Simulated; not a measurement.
Geometry optimisation: input, command and trajectory.

```yaml
crystal:
  lattice:
    - [3.3000939565, 0.0, 0.0]
    - [0.0, 3.3000939565, 0.0]
    - [0.0, 0.0, 5.8024830825]
  atoms:
    - { symbol: Ru, position: [0.5, 0.0, 0.0] }
    - { symbol: Ru, position: [0.0, 0.5, 0.5] }
    - { symbol: W, position: [0.0, 0.0, 0.25] }
    - { symbol: W, position: [0.0, 0.0, 0.75] }
basis:
  ecutwfc: 420
kpoints:
  mp_grid: { grid: [6, 6, 4] }
hamiltonian:
  xc: pbe
scf:
  occupations: { method: gaussian, width: 0.1 }
  lower_state_search: "off"
output:
  forces: true
  stress: true
  eigenvalues: true
relax:
  adjacent_minimum: "off"
  f_tol: 0.04
  max_steps: 70
  cell: { stress_tol: 0.4 }
```

```bash
dft run input.yaml --threads 1 --pin off --max-ram 2560MiB --backend cpu --events-out ev --progress --plain --runs-dir out
```

The calculation used DFT PBE, scalar-relativistic, plane waves, PAW.

Of 22 frames 10 are shown, positions in Å and forces in eV/Å; the SCF threshold varies from step to step. Steps run on the plane waves of an earlier cell, with a Pulay correction in the pressure. The basis is chosen afresh for the last frame, the zero of the energies, and at times for earlier ones too; energy and pressure step there, also at an unchanged geometry. Here that happened at steps 11 (-137 meV/atom, 9.1 GPa), 20 (-7 meV/atom, 0.8 GPa); the frames before carry an error of that size.

```xyz
4
Lattice="3.3001 0.0000 0.0000 0.0000 3.3001 0.0000 0.0000 0.0000 5.8025" Properties=species:S:1:pos:R:3:forces:R:3 pbc="T T T" step=1 free_energy_over_end_meV_per_atom=1989.81 pressure_GPa=86.93
Ru    1.6500    0.0000    0.0000    0.0000    0.0000    0.0000
Ru    0.0000    1.6500    2.9012    0.0000    0.0000    0.0000
W     0.0000    0.0000    1.4506    0.0000    0.0000    0.0000
W     0.0000    0.0000    4.3519    0.0000    0.0000    0.0000
4
Lattice="3.4208 0.0000 0.0000 0.0000 3.4208 0.0000 0.0000 0.0000 6.3665" Properties=species:S:1:pos:R:3:forces:R:3 pbc="T T T" step=3 free_energy_over_end_meV_per_atom=929.16 pressure_GPa=21.55
Ru    1.7104    0.0000    0.0000    0.0000    0.0000    0.0000
Ru    0.0000    1.7104    3.1832    0.0000    0.0000    0.0000
W     0.0000    0.0000    1.5916    0.0000    0.0000    0.0000
W     0.0000    0.0000    4.7748    0.0000    0.0000    0.0000
4
Lattice="3.2210 0.0000 0.0000 0.0000 3.2210 0.0000 0.0000 0.0000 7.2210" Properties=species:S:1:pos:R:3:forces:R:3 pbc="T T T" step=6 free_energy_over_end_meV_per_atom=554.15 pressure_GPa=0.88
Ru    1.6105    0.0000    0.0000    0.0000    0.0000    0.0000
Ru    0.0000    1.6105    3.6105    0.0000    0.0000    0.0000
W     0.0000    0.0000    1.8052    0.0000    0.0000    0.0000
W     0.0000    0.0000    5.4157    0.0000    0.0000    0.0000
4
Lattice="2.9833 0.0000 0.0000 0.0000 2.9833 0.0000 0.0000 0.0000 7.7771" Properties=species:S:1:pos:R:3:forces:R:3 pbc="T T T" step=8 free_energy_over_end_meV_per_atom=429.92 pressure_GPa=-2.27
Ru    1.4917    0.0000    0.0000    0.0000    0.0000    0.0000
Ru    0.0000    1.4917    3.8885    0.0000    0.0000    0.0000
W     0.0000    0.0000    1.9443    0.0000    0.0000    0.0000
W     0.0000    0.0000    5.8328    0.0000    0.0000    0.0000
4
Lattice="2.9716 0.0000 0.0000 0.0000 2.9716 0.0000 0.0000 0.0000 7.7651" Properties=species:S:1:pos:R:3:forces:R:3 pbc="T T T" step=10 free_energy_over_end_meV_per_atom=428.82 pressure_GPa=-0.01
Ru    1.4858    0.0000    0.0000    0.0000    0.0000    0.0000
Ru    0.0000    1.4858    3.8825    0.0000    0.0000    0.0000
W     0.0000    0.0000    1.9413    0.0000    0.0000    0.0000
W     0.0000    0.0000    5.8238    0.0000    0.0000    0.0000
4
Lattice="2.8519 0.0000 0.0000 0.0000 2.8519 0.0000 0.0000 0.0000 8.3145" Properties=species:S:1:pos:R:3:forces:R:3 pbc="T T T" step=13 free_energy_over_end_meV_per_atom=160.15 pressure_GPa=2.21
Ru    1.4260    0.0000    0.0000    0.0000    0.0000    0.0000
Ru    0.0000    1.4260    4.1572    0.0000    0.0000    0.0000
W     0.0000    0.0000    2.0786    0.0000    0.0000    0.0000
W     0.0000    0.0000    6.2359    0.0000    0.0000    0.0000
4
Lattice="2.6881 0.0000 0.0000 0.0000 2.6881 0.0000 0.0000 0.0000 8.8804" Properties=species:S:1:pos:R:3:forces:R:3 pbc="T T T" step=15 free_energy_over_end_meV_per_atom=24.17 pressure_GPa=5.63
Ru    1.3440    0.0000    0.0000    0.0000    0.0000    0.0000
Ru    0.0000    1.3440    4.4402    0.0000    0.0000    0.0000
W     0.0000    0.0000    2.2201    0.0000    0.0000    0.0000
W     0.0000    0.0000    6.6603    0.0000    0.0000    0.0000
4
Lattice="2.6645 0.0000 0.0000 0.0000 2.6645 0.0000 0.0000 0.0000 9.1707" Properties=species:S:1:pos:R:3:forces:R:3 pbc="T T T" step=17 free_energy_over_end_meV_per_atom=8.17 pressure_GPa=0.03
Ru    1.3323    0.0000    0.0000    0.0000    0.0000    0.0000
Ru    0.0000    1.3323    4.5853    0.0000    0.0000    0.0000
W     0.0000    0.0000    2.2927    0.0000    0.0000    0.0000
W     0.0000    0.0000    6.8780    0.0000    0.0000    0.0000
4
Lattice="2.6575 0.0000 0.0000 0.0000 2.6575 0.0000 0.0000 0.0000 9.2106" Properties=species:S:1:pos:R:3:forces:R:3 pbc="T T T" step=20 free_energy_over_end_meV_per_atom=1.05 pressure_GPa=0.77
Ru    1.3288    0.0000    0.0000    0.0000    0.0000    0.0000
Ru    0.0000    1.3288    4.6053    0.0000    0.0000    0.0000
W     0.0000    0.0000    2.3027    0.0000    0.0000    0.0000
W     0.0000    0.0000    6.9080    0.0000    0.0000    0.0000
4
Lattice="2.6504 0.0000 0.0000 0.0000 2.6504 0.0000 0.0000 0.0000 9.2853" Properties=species:S:1:pos:R:3:forces:R:3 pbc="T T T" step=22 free_energy_over_end_meV_per_atom=0.00 pressure_GPa=-0.11
Ru    1.3252    0.0000    0.0000    0.0000    0.0000    0.0000
Ru    0.0000    1.3252    4.6426    0.0000    0.0000    0.0000
W     0.0000    0.0000    2.3213    0.0000    0.0000    0.0000
W     0.0000    0.0000    6.9639    0.0000    0.0000    0.0000
```

The start puts this composition into another compound's structure type, which needn't suit it. At the end the space group is P4_2/mmc (tolerance 0.05 Å).

It took 44 s on 1 thread of Intel(R) Xeon(R) 6975P-C (Granite Rapids), on a shared host, peak memory 0.43 GiB.

The k mesh is coarse. Spin–orbit coupling is left out, which can shift energies with elements as heavy as these.